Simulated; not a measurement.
Cs$_{2}$RbAsF$_{6}$ in space group Fm-3m (No. 225; Cs on 8c, Rb on 4b, As on 4a, F on 24e) at seven volumes, r²SCAN in a plane-wave PAW code, atoms relaxed in a fixed cubic cell at each. One row is withheld.

```json
[
 {"V (Å³/atom)": "19.083", "P (GPa)": "4.28"},
 {"V (Å³/atom)": "19.712", "P (GPa)": "2.56"},
 {"V (Å³/atom)": "20.341", "P (GPa)": "?"},
 {"V (Å³/atom)": "20.970", "P (GPa)": "0.00"},
 {"V (Å³/atom)": "21.599", "P (GPa)": "-0.95"},
 {"V (Å³/atom)": "22.228", "P (GPa)": "-1.71"},
 {"V (Å³/atom)": "22.858", "P (GPa)": "-2.34"}
]
```

Task: Fit the shown pressures and predict the withheld one.

Result: P = (3/2)B₀(x^(7/2) − x^(5/2))[1 + (3/4)(B′ − 4)(x − 1)] with x = (V₀/V)^(2/3). Least squares on the six rows gives V₀ = 20.969 Å³/atom, B₀ = 34.7 GPa, B′ = 5.72. At V = 20.341, x = 1.0205 and P = 1.15 GPa. The run itself gave 1.15 GPa.

The first step of the workflow began from a Materials Project structure, measured or hypothetical; the Crystallography Open Database copy checked does not list it. Whether it is the stable phase at ambient conditions was not checked. Symmetry was held in the r²SCAN relaxation; its stability against distortions is not shown here. Spin–orbit coupling is left out wherever it is not named.

Potentials: the later of the program's two PAW sets.
